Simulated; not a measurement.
Molecular dynamics on a 2×2×1 supercell (16 atoms) of BeSnP2 (ordering on zincblende), relaxed with r2SCAN. Forces come from PBE in a PAW code: constant energy and volume (NVE), velocities drawn at 300 K, steps of 3 fs. Computed, non-magnetic; the trajectory is short and the cell small, so nothing here is a converged average. The structure comes from a prototype and may be hypothetical.

```yaml
crystal:
  lattice:
    - [7.7207163071, 0.0, 0.0]
    - [0.0, 7.7207163071, 0.0]
    - [0.0, 0.0, 5.3845528571]
  atoms:
    - { symbol: Be, position: [0.0, 0.0, 0.0] }
    - { symbol: P, position: [0.0, 0.25, 0.2043383486] }
    - { symbol: Sn, position: [0.25, 0.25, 0.5] }
    - { symbol: P, position: [0.25, 0.0, 0.7956616514] }
    - { symbol: Be, position: [0.0, 0.5, 0.0] }
    - { symbol: P, position: [0.0, 0.75, 0.2043383486] }
    - { symbol: Sn, position: [0.25, 0.75, 0.5] }
    - { symbol: P, position: [0.25, 0.5, 0.7956616514] }
    - { symbol: Be, position: [0.5, 0.0, 0.0] }
    - { symbol: P, position: [0.5, 0.25, 0.2043383486] }
    - { symbol: Sn, position: [0.75, 0.25, 0.5] }
    - { symbol: P, position: [0.75, 0.0, 0.7956616514] }
    - { symbol: Be, position: [0.5, 0.5, 0.0] }
    - { symbol: P, position: [0.5, 0.75, 0.2043383486] }
    - { symbol: Sn, position: [0.75, 0.75, 0.5] }
    - { symbol: P, position: [0.75, 0.5, 0.7956616514] }
kpoints:
  mp_grid: { grid: [2, 2, 2] }
hamiltonian:
  xc: pbe
scf:
  occupations: { method: fermi_dirac, width: 0.026 }
md:
  ensemble: nve
  temperature: 300
  timestep: 3.0
  n_steps: 30
  initial_velocities: maxwell_boltzmann
  seed: 3459
```

Command: `dft run input.yaml --threads 4 --pin off --max-ram 3686MiB --backend cpu --events-out ev --progress --plain --runs-dir out`. It took 47 s on 4 threads of Arm Neoverse V2 (shared host); peak host memory 0.95 GiB.

```
step  t (fs)  T (K)  free energy F from step 0 (meV/atom)  kinetic energy (meV/atom)  largest force (eV/Å)
   0       0    300                                   0.0                       36.4                  0.27
   1       3    282                                   2.2                       34.2                  0.45
   2       6    246                                   6.6                       29.9                  0.65
   3       9    200                                  12.3                       24.2                  0.85
   4      12    153                                  18.1                       18.5                  1.04
   5      15    114                                  22.8                       13.8                  1.21
   6      18     92                                  25.5                       11.1                  1.34
   7      21     88                                  26.0                       10.7                  1.44
   8      24    101                                  24.4                       12.2                  1.49
   9      27    126                                  21.3                       15.3                  1.51
  10      30    156                                  17.6                       18.9                  1.47
  11      33    184                                  14.2                       22.3                  1.39
  12      36    204                                  11.7                       24.7                  1.27
  13      39    213                                  10.7                       25.8                  1.12
  14      42    208                                  11.3                       25.2                  0.96
  15      45    191                                  13.3                       23.2                  0.82
  16      48    168                                  16.1                       20.4                  0.90
  17      51    146                                  18.8                       17.7                  1.08
  18      54    132                                  20.6                       16.0                  1.19
  19      57    128                                  21.1                       15.5                  1.20
  20      60    134                                  20.3                       16.3                  1.12
  21      63    144                                  19.0                       17.4                  1.13
  22      66    150                                  18.3                       18.2                  1.23
  23      69    147                                  18.6                       17.8                  1.31
  24      72    134                                  20.2                       16.3                  1.37
  25      75    115                                  22.6                       13.9                  1.50
  26      78     95                                  25.0                       11.5                  1.57
  27      81     81                                  26.7                        9.9                  1.57
  28      84     78                                  27.2                        9.4                  1.50
  29      87     86                                  26.2                       10.4                  1.34
  30      90    102                                  24.2                       12.4                  1.25
```

The temperature starts at 300 K, is lowest at step 28 (78 K, 84 fs) and ends at 102 K. The atoms start on their lattice sites with kinetic energy alone, so much of it first passes into potential energy. The conserved energy stays within 0.32 meV an atom. By the last step the atoms have moved 0.10 Å in the root mean square, the drift of the whole cell taken out, 0.16 Å at most.

Positions (Å) and forces (eV/Å) at step 30:
```
Be   0.065   0.044  -0.043    -0.234  -0.281   0.505
P   -0.060   1.968   1.083    -0.112  -0.358  -0.015
Sn   1.877   1.998   2.638     0.562  -1.097   0.177
P    1.936  -0.020   4.336     0.077   0.130  -1.119
Be  -0.026   3.852   0.004    -0.225   0.024  -0.336
P    0.063   5.730   1.097     0.219   0.595  -0.417
Sn   1.957   5.644   2.753     0.057   1.204  -0.062
P    1.948   3.787   4.338    -0.202   0.030   0.656
Be   3.787  -0.036   0.068     0.347   0.151  -0.181
P    3.886   1.963   1.034    -0.423  -0.437   0.491
Sn   5.732   1.918   2.735     0.202  -0.023  -0.032
P    5.808  -0.018   4.398    -0.223   0.168  -0.455
Be   3.859   3.880   0.058     0.385  -0.018  -0.617
P    3.879   5.759   1.111    -0.243   0.331   0.101
Sn   5.863   5.893   2.627    -0.288  -0.200   0.405
P    5.763   3.943   4.177     0.101  -0.221   0.899
```
